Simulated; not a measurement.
# ZnSe: a form to analyse

```yaml
crystal:
  lattice:
    - [0.00000, 2.65806, 2.65806]
    - [2.65806, 0.00000, 2.65806]
    - [2.65806, 2.65806, 0.00000]
  atoms:
    - { symbol: Se, position: [0.00000, 0.00000, 0.00000] }
    - { symbol: Zn, position: [0.50000, 0.50000, 0.50000] }
```

### Question
Compute the reciprocal basis b1, b2, b3 (a_i·b_j = 2π δ_ij).

### Answer
rows in 1/Å:
```
-1.1819   1.1819   1.1819
 1.1819  -1.1819   1.1819
 1.1819   1.1819  -1.1819
```

Zone volume 6.604 Å⁻³.

### Question
Reduce the Γ-centred 14×14×14 Monkhorst–Pack mesh by symmetry and time reversal: how many points are left?

### Answer
104 of 2744.

Relaxed structure: r2SCAN, not spin-polarised, no dispersion term. These elements were put into this structure type; it need not be a real phase. By spglib and pymatgen, symprec 0.01 Å.
